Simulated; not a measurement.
P2Pd (C2/c), relaxed with r²SCAN (plane waves, PAW): a = 6.893 Å, b = 5.865 Å, c = 5.886 Å, α = γ = 90.00°, β = 121.70°.

```
Quantity        Value
--------------  -----
gap (eV)         0.55
ΔH_f (eV/atom)  -0.50
```

Task: The same phase is relaxed and computed with PBE in the same code. What are the cell and these values now?

Result: a = 6.9390 Å, b = 5.8918 Å, c = 5.9120 Å, α = γ = 90.00°, β = 121.74°.

- gap (eV) = 0.35
- ΔH_f (eV/atom) = -0.47

Standing as an ambient phase not checked: P2Pd, C2/c (P on 8f, Pd on 4c). All cells were relaxed under the symmetry of their starts (and spin orders); stability against distortions was not tested throughout. Rows with no word on spin ran without spin polarisation. Spin–orbit coupling is left out wherever it is not named.

Potentials: the later of the program's two PAW sets.

The program is a plane-wave DFT code.

Formation energies count from the lowest solids of the elements computed at the same level, not from gases.
